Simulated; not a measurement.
An input:

Input:
```yaml
crystal:
  lattice:
    - [1.9936739865, -5.7693844316, 0.0]
    - [1.9936739865, 5.7693844316, 0.0]
    - [0.0, 0.0, 4.8201833568]
  atoms:
    - { symbol: La, position: [0.8652288988, 0.1347711012, 0.75] }
    - { symbol: La, position: [0.1347711012, 0.8652288988, 0.25] }
    - { symbol: Au, position: [0.5873133896, 0.4126866104, 0.75] }
    - { symbol: Au, position: [0.4126866104, 0.5873133896, 0.25] }
kpoints:
  mp_grid: { grid: [11, 11, 9] }
  band_path:
    path:
      - [[0.0, 0.0, 0.0], [-0.5, 0.5, 0.0], [-0.2798530932, 0.7201469068, 0.0]]  # Γ-Y-C_0
      - [[0.2798530932, 0.2798530932, 0.0], [0.0, 0.0, 0.0], [0.0, 0.0, 0.5], [0.2798530932, 0.2798530932, 0.5]]  # Σ_0-Γ-Z-A_0
      - [[-0.2798530932, 0.7201469068, 0.5], [-0.5, 0.5, 0.5], [-0.5, 0.5, 0.0]]  # E_0-T-Y
      - [[0.0, 0.0, 0.0], [0.0, 0.5, 0.0], [0.0, 0.5, 0.5], [0.0, 0.0, 0.5], [-0.5, 0.5, 0.5]]  # Γ-S-R-Z-T
    npoints: 10
hamiltonian:
  xc: r2scan
  pseudopotentials: { kind: paw }
scf:
  n_extra_bands: 8
  convergence: { dr2_threshold: 0.0000000001 }
  occupations: { method: gaussian, width: 0.1 }
checkpoint: { write: metal.run }
output:
  forces: true
  stress: true
  eigenvalues: true
  cutoff_correction: 700 eV
  dos:
    e_range: [-15.0, 12.0]
    de: 0.05
    nscf_kmesh: { grid: [17, 17, 13] }
    projected: { site_lists: { cell: [Au, La] } }
```

**Question.** How many symmetry operations and irreducible k-points will the run report?

**Answer.** 8 operations, 180 of 1089 k-points.

**Question.** With a cutoff of 500 eV, how many plane waves at Γ?

**Answer.** 2835.

It took about 5 core-minutes (a rough figure) on shared server cores.

Space group Cmcm. The workflow started from a Materials Project entry (that database holds measured and hypothetical structures alike); the Crystallography Open Database copy checked does not list it. Whether it is the stable phase at ambient conditions was not checked. The cell was relaxed with r²SCAN under the symmetry of its start; its stability against distortions is not shown here. Scalar-relativistic: spin–orbit coupling is off unless named, which matters more the heavier the elements.

Potentials: the later of the program's two PAW sets.

The program is a plane-wave DFT code.
